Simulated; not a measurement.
RbH as a honeycomb monolayer at its r2SCAN geometry, run at 2 levels of theory. These are computed values for a non-magnetic cell that may be hypothetical; none is a measurement.

The LDA input:
```yaml
crystal:
  lattice:
    - [4.7690375957, 0.0, 0.0]
    - [-2.3845187978, 4.1301077095, 0.0]
    - [0.0, 0.0, 24.6]
  atoms:
    - { symbol: Rb, position: [0.3333333333, 0.6666666667, 0.3332777118] }
    - { symbol: H, position: [0.6666666667, 0.3333333333, 0.3333889549] }
  periodic: [true, true, false]
kpoints:
  mp_grid: { grid: [6, 6, 1] }
  band_path:
    path:
      - [0.0, 0.0, 0.0]
      - [0.5, 0.0, 0.0]
      - [0.3333333333, 0.3333333333, 0.0]
      - [0.35, 0.0, 0.0]
    npoints: 1
hamiltonian:
  xc: lda
scf:
  occupations: { method: fixed }
  n_extra_bands: 4
output:
  forces: true
  stress: true
  eigenvalues: true
  write_density: true
  write_potential: true
  elf: true
  volumetric_format: npy
```

Main results, then, where recorded, the levels near the gap in eV from the Fermi energy (columns number the bands from 0), one row a point of the path (Γ, M, K, Γ–M (0.70)):
```
Crystal: 2 atoms, lattice volume = 484.537 Å³
Symmetry: 6 space group operations
Space group: P3m1 (ITA 156)
```
```
Basis set: ecut = 420 eV, 9365 PW (Γ)
k-points: 7 of 36 (time reversal used)
SCF converged after 6 iterations
Free energy (F): -3186.291690 eV
Fermi energy:    -3.755600 eV
--- Forces (eV/Å), atoms counted from 1 ---
  atom   1  Rb      0.00000      0.00000      0.00200
  atom   2  H       0.00000      0.00000    -0.00199
--- 2D stress c σ (N/m, compression-positive) ---
       -0.434732       0.000000       0.000000
        0.000000      -0.434732       0.000000
        0.000000       0.000000       0.000000
  P = ½ c Tr σ = -0.4347 N/m
```
```tsv
band_1	band_2	band_3	band_4	band_5	band_6	band_7
-10.680	-10.410	-10.410	-1.032	2.943	3.103	4.184
-10.661	-10.574	-10.443	-0.116	3.455	4.095	4.888
-10.659	-10.539	-10.505	0.000	4.071	4.493	4.637
-10.665	-10.542	-10.437	-0.310	3.341	3.693	4.686
```

The LDA gap is indirect, 2.94 eV (K to Γ), below the direct gap of 3.57 eV at M.

Question: In the first input these blocks are replaced (the band path and keys that only write files left aside):
```yaml
hamiltonian:
  xc: pbe
scf:
  occupations: { method: fixed }
  n_extra_bands: 8
magnetization:
  noncollinear: true
  spin_orbit: true
```
What comes out?

Answer:
```
Basis set: ecut = 420 eV, 9365 PW (Γ)
k-points: 7 of 36 (time reversal used)
SCF converged after 8 iterations
Free energy (F): -3283.748076 eV
Fermi energy:    -3.552289 eV
--- Forces (eV/Å), atoms counted from 1 ---
  atom   1  Rb      0.00000      0.00000      0.00181
  atom   2  H       0.00000      0.00000    -0.00166
--- 2D stress c σ (N/m, compression-positive) ---
       -0.054865       0.000000       0.000000
        0.000000      -0.054865       0.000000
        0.000000       0.000000       0.000000
  P = ½ c Tr σ = -0.0549 N/m
```
```tsv
band_2	band_3	band_4	band_5	band_6	band_7	band_8	band_9	band_10	band_11	band_12	band_13	band_14	band_15
-11.110	-11.110	-10.284	-10.284	-10.111	-10.111	-0.968	-0.968	2.836	2.836	2.958	2.958	4.006	4.006
-11.148	-11.148	-10.334	-10.334	-10.195	-10.195	-0.127	-0.127	3.636	3.636	4.153	4.153	4.844	4.844
-11.159	-11.143	-10.331	-10.315	-10.244	-10.207	-0.042	0.000	4.274	4.329	4.526	4.526	4.694	4.697
-11.139	-11.139	-10.322	-10.322	-10.181	-10.181	-0.302	-0.302	3.422	3.423	3.661	3.661	4.644	4.644
```
PBE+SOC gives an indirect gap of 2.84 eV, from K to Γ; the least direct gap is 3.72 eV at Γ–M (0.70 of the way from Γ). The mean in-plane stress is -0.05 N/m (compression positive), so PBE+SOC would shrink the cell's area.

Totals of different functionals, or with and without spin-orbit coupling, can't be compared.

Only the levels marked +SOC include spin-orbit coupling.

Time and hardware: 5 timed runs behind this (inputs of 2 atoms) took 2.3 to 47 s of wall time each (median 15 s), on 2 threads of AMD EPYC 7R13 (Zen 3), plus one NVIDIA H100 GPU for 3 of the runs. For example: LDA single point, 2.3 s on 2 threads; PBE band structure, 3.5 s on 2 threads; r2SCAN relaxation, 31 s on one NVIDIA H100 GPU, with 2 threads; PBE relaxation, 47 s on one NVIDIA H100 GPU, with 2 threads. The times give a sense of scale, and aren't a controlled comparison. The hosts were shared, so the times are rough. The program was a development build.
